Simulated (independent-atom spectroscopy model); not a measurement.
Angle-resolved photoemission from 0.47 nm Ag on SiC

Calculated: angle-resolved photoelectron peak ratio of a uniform film on a substrate, with effective attenuation lengths from TPP-2M inelastic mean free paths (nominal band gaps) corrected for elastic scattering by the single-scattering albedo, Dirac-Hartree-Slater cross sections, magic-angle geometry in the dipole approximation. Angles are from the surface normal. Film Ag (10.4 g/cm³) on SiC (3.21 g/cm³), photon energy 9251.7 eV, peaks Ag 2p3/2 (film) and Si 1s (substrate).

Attenuation lengths: 5.37 nm for the film peak in the film, 6.59 nm for the substrate peak in the film and 11.2 nm in the substrate.

The ratio is R = R∞·[1 − exp(−d/(L_f cos θ))]/exp(−d/(L_s cos θ)), with L_f and L_s the first two lengths and R∞ = 2.917 the ratio of the bulk signals, which holds the third.

```csv
emission angle (°),film/substrate ratio
0,0.262
10,0.267
20,0.280
30,0.304
40,0.346
45,0.375
50,0.415
55,0.467
```
